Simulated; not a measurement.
PbS:
Space group Cmcm (No. 63); a = 4.112 Å, b = 11.626 Å, c = 4.268 Å, α = β = γ = 90.00°

```json
[
 {"atom": "Pb", "site": "4c", "symmetry": "m2m", "x": "0.0000", "y": "0.1267", "z": "0.7500"},
 {"atom": "S", "site": "4c", "symmetry": "m2m", "x": "0.0000", "y": "0.6407", "z": "0.2500"}
]
```
(The calculation used a cell of 4 atoms; values per cell refer to that cell.)

Relaxed with PBE+D3(BJ). 

### Question
HSE06 on this cell (PAW) gives a gap of 1.59 eV. What does PBE+D3(BJ) give?

### Answer
1.05 eV.

Cost on shared cores: the PBE+D3(BJ) run (SCF on a 7×7×7 mesh, then bands and DOS) very roughly 2.4 core-minutes, the HSE06 run (SCF on 5×5×5, then a few points) roughly 12 core-minutes; the tasks are unlike.

The first step of the workflow began from a Materials Project structure, measured or hypothetical; the Crystallography Open Database copy checked does not list it. It is not the phase usual at ambient conditions (space group No. 225). Symmetry was held in the PBE+D3(BJ) relaxation; of distortions, only those at the zone centre were tested. Scalar-relativistic: spin–orbit coupling is off unless named, which matters more the heavier the elements.

Potentials: the later of the program's two PAW sets.

The program is a plane-wave DFT code.
